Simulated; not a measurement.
A starting guess for HfSi:

```yaml
crystal:
  lattice:
    - [-1.76038, 1.76038, 5.95978]
    - [1.76038, -1.76038, 5.95978]
    - [1.76038, 1.76038, -5.95978]
  atoms:
    - { symbol: Hf, position: [0.50000, 0.50000, 0.00000] }
    - { symbol: Hf, position: [0.25000, 0.75000, 0.50000] }
    - { symbol: Si, position: [0.91600, 0.91600, 0.00000] }
    - { symbol: Si, position: [0.66600, 0.16600, 0.50000] }
```

**Question.** What pressure and largest force component does PBE (plane waves, PAW) find here?

**Answer.** 9.1 GPa and 0.19 eV/Å.

**Question.** Cell and atoms are relaxed under the start's symmetry. What changes?

**Answer.** The volume grows by 7.0 % and the energy changes by -79 meV/atom; space group I4_1md. Structure at the end of this first relaxation, on a 10×10×10 k-mesh:
```yaml
crystal:
  lattice:
    - [-1.70298, 1.70298, 6.81667]
    - [1.70298, -1.70298, 6.81667]
    - [1.70298, 1.70298, -6.81667]
  atoms:
    - { symbol: Hf, position: [0.50753, 0.50753, 0.00000] }
    - { symbol: Hf, position: [0.25753, 0.75753, 0.50000] }
    - { symbol: Si, position: [0.90847, 0.90847, 0.00000] }
    - { symbol: Si, position: [0.65847, 0.15847, 0.50000] }
```

A made-up cell: these elements were put on the sites of a structure type; neither database checked (COD, Materials Project) lists it. COD files the formula under space group No. 62, so this cell is another polymorph or a model. Its standing as an ambient phase is unchecked. Symmetry was held in the PBE relaxation; its stability against distortions is not shown here. No spin polarisation was allowed. Spin–orbit coupling is left out wherever it is not named.

Potentials: the later of the program's two PAW sets.
